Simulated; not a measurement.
SiO$_{2}$:
```cif
data_O8Si4
_chemical_formula_sum 'Si4 O8'
_space_group_name_H-M_alt 'P41212'
_space_group_IT_number 92
_space_group_name_Hall 'P 4abw 2nw'
_cell_length_a 5.06468
_cell_length_b 5.06468
_cell_length_c 7.07986
_cell_angle_alpha 90.000
_cell_angle_beta 90.000
_cell_angle_gamma 90.000
loop_
_atom_site_label
_atom_site_type_symbol
_atom_site_symmetry_multiplicity
_atom_site_Wyckoff_symbol
_atom_site_fract_x
_atom_site_fract_y
_atom_site_fract_z
_atom_site_occupancy
Si1 Si 4 a 0.29127 0.29127 0.00000 1
O1 O 8 b 0.24233 0.08702 0.17053 1
```

Relaxed at zero pressure with DFT-HSE06 with PAW potentials.

The volume is lowered by 6 % and shape and atoms relax at that volume. What pressure results, and how do the axes share the change?

1.0 GPa; a -1.8 %, b -1.8 %, c -2.5 %; the energy rises by 3 meV/atom.

The gap sampled on the k-mesh is 7.40 eV before. And after?

7.54 eV.

Give the new structure.


Space group P4₁2₁2 (No. 92); a = 4.973 Å, b = 4.973 Å, c = 6.904 Å, α = 90.00°, β = 90.00°, γ = 90.00°

```json
[
 {"atom": "Si", "site": "4a", "symmetry": "..2", "x": "0.3022", "y": "0.3022", "z": "0.0000"},
 {"atom": "O", "site": "8b", "symmetry": "1", "x": "0.2383", "y": "0.1087", "z": "0.1813"}
]
```

The phase is kept; no other phase was compared at this pressure.

Space group P4_12_12. Symmetry was held in the HSE06 relaxation.

Potentials: the later of the program's two PAW sets.
